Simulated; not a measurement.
Relaxed Si (space group Ia-3):

```
Si
1.0
   -6.65864     6.65864     6.65864
    3.32932    -3.32932     3.32932
    3.32932     3.32932    -3.32932
Si
16
Cartesian
  0.67569   0.67569   0.67569
 -2.65363   4.00501   4.00501
  2.65363  -0.67569   4.00501
 -4.00501   5.98295   4.00501
  4.00501   2.65363  -0.67569
 -2.65363   2.65363   5.98295
  2.65363   0.67569  -0.67569
 -0.67569   4.00501   2.65363
  2.65363   2.65363   2.65363
 -0.67569   5.98295   5.98295
  0.67569   4.00501  -0.67569
 -2.65363   7.33433   2.65363
 -0.67569   0.67569   4.00501
 -0.67569   7.33433   4.00501
  4.00501  -0.67569   0.67569
  0.67569   2.65363   4.00501
```

The atoms are displaced by Q × the pattern below (from a DFPT mode at N = (0.5, 0.0, 0.0), largest move 1; Q in Å), at fixed cell. It is one choice among 2 degenerate patterns. (q is in reciprocal vectors of the primitive cell; the cell shown is doubled to hold the pattern.)

| atom | x | y | z |
|---|---|---|---|
| Si1 | -0.428 | 0.753 | 0.500 |
| Si2 | 0.428 | -0.753 | -0.500 |
| Si3 | -0.611 | 0.585 | -0.222 |
| Si4 | 0.611 | -0.585 | 0.222 |
| Si5 | -0.486 | -0.570 | -0.454 |
| Si6 | 0.486 | 0.570 | 0.454 |
| Si7 | -0.539 | -0.549 | 0.251 |
| Si8 | 0.539 | 0.549 | -0.251 |
| Si9 | -0.049 | -0.585 | -0.211 |
| Si10 | 0.049 | 0.585 | 0.211 |
| Si11 | 0.294 | -0.204 | -0.024 |
| Si12 | -0.294 | 0.204 | 0.024 |
| Si13 | 0.234 | -0.318 | -0.018 |
| Si14 | -0.234 | 0.318 | 0.018 |
| Si15 | 0.062 | -0.025 | 0.120 |
| Si16 | -0.062 | 0.025 | -0.120 |

Method: PBE (plane waves to 420 eV, PAW, scalar-relativistic). k mesh 5×10×10 (Γ-centred), Fermi-Dirac smearing 0.05 eV. E stands for the smeared free energy. With partly filled bands, energies and forces of such displacements shift with the k mesh and the smearing. Si was relaxed with its symmetry unable to fall. This is one of several known forms of Si; the measured ambient cells at hand have space group No. 227. ΔE is measured from the undisplaced structure. The last digit holds for this mesh only.

| Q (Å) | ΔE (meV/cell) |
|---|---|
| -0.2800 | 756.9 |
| -0.2333 | 528.3 |
| -0.1867 | 339.3 |
| -0.1400 | withheld |
| -0.0933 | 85.2 |
| -0.0467 | 21.3 |
| 0.0000 | 0.0 |
| 0.0467 | 21.3 |
| 0.0933 | 85.2 |
| 0.1400 | withheld |
| 0.1867 | 339.3 |
| 0.2333 | 528.3 |
| 0.2800 | 756.9 |

Fit an even polynomial form (powers 2, 4) to the given rows and predict ΔE at Q = 0.1400.

Least squares on the 11 given rows: ΔE = (9807)·Q² + (-1935)·Q⁴, in meV/cell with Q in Å; root-mean-square residual 0.14 meV/cell. At 0.1400 the fit gives 191.5 meV/cell; the calculation gives 191.4 meV/cell, so the interpolation is off by 0.1 (+0.1 %). The quadratic term alone would give 192.2 meV/cell.

(For displaced atoms, the force is minus the slope of the energy, and its curvature is a force constant, which sets phonon frequencies.)
